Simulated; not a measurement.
BeMo2 (cubic Laves (MgCu2 type)), relaxed and computed with several functionals (plane waves, PAW).

```json
[
 {"functional": "PBEsol", "a (Å)": "(withheld)", "ΔH_f (eV/atom)": "(withheld)", "B₀ by P(V) fit (GPa)": "(withheld)"},
 {"functional": "r²SCAN", "a (Å)": "7.212", "ΔH_f (eV/atom)": "0.86", "B₀ by P(V) fit (GPa)": "170"},
 {"functional": "PBE", "a (Å)": "7.239", "ΔH_f (eV/atom)": "0.83", "B₀ by P(V) fit (GPa)": "164"}
]
```

Task: Some entries are withheld; supply them.

Result: 
- PBEsol, a (Å): 7.169
- PBEsol, ΔH_f (eV/atom): 0.84
- PBEsol, B₀ by P(V) fit (GPa): 175

Constructed cells (a structure type filled with these elements, in neither database checked): BeMo2, cubic Laves (MgCu2 type). All cells were relaxed under the symmetry of their starts (and spin orders); stability against distortions was not tested throughout. Named crystals with no word on spin ran without spin polarisation. Scalar-relativistic: spin–orbit coupling is off unless named, which matters more the heavier the elements.

Potentials: the earlier of the program's two PAW sets. The files were generated under PBE; for other functionals the program regenerates the frozen cores, and for LDA and PBEsol the local potential too.

The program is a plane-wave DFT code.

Formation energies count from the lowest solids of the elements computed at the same level, not from gases.
